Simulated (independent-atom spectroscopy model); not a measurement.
## X-ray fluorescence of LiAg₂F₄

Material: LiAg₂F₄, density 4.864 g/cm³ (from a DFT-relaxed cell). Calculated with the Sherman equation for a thick sample under monochromatic light: primary fluorescence only, ideal detector. Only a fixed set of main lines is modelled (Kα, Kβ; from Sc Lℓ, Lη, Lα, Lβ1-4,6,15, Lγ1-3; from Gd Mα and Mβ, which are rough), and Siegbahn partners within 80 eV are merged at their weighted mean. Lines under 1 keV or 0.3 % are left out.

Input settings:

```yaml
task: "xrf"
elements: ["Li", "Ag", "F"]
counts: [1, 2, 4]
density: 4.864   # g/cm^3
photon_energy: 17.479   # keV
incidence_angle: 45   # deg
take_off_angle: 45   # deg
```

Conditions: 17.479 keV photons, incidence 45°, take-off 45° from the surface.

```csv
energy (keV),assignment,relative intensity,depth (μm)
2.634,Ag Lℓ,2.8,2.3
2.806,Ag Lη,0.98,2.7
2.984,"Ag Lα1,2",100.0,3.1
3.151,Ag Lβ1,44.0,3.5
3.223,"Ag Lβ3,4",25.0,3.7
3.256,Ag Lβ6,0.88,3.8
3.348,"Ag Lβ2,15",12.1,4.1
3.520,Ag Lγ1,1.9,1.7
3.747,"Ag Lγ2,3",1.7,1.4
```

The depth is the 1/e sampling depth of each line in this geometry.

No peak is listed for Li, F: its lines are not excited, lie outside the range or fall under the cut.
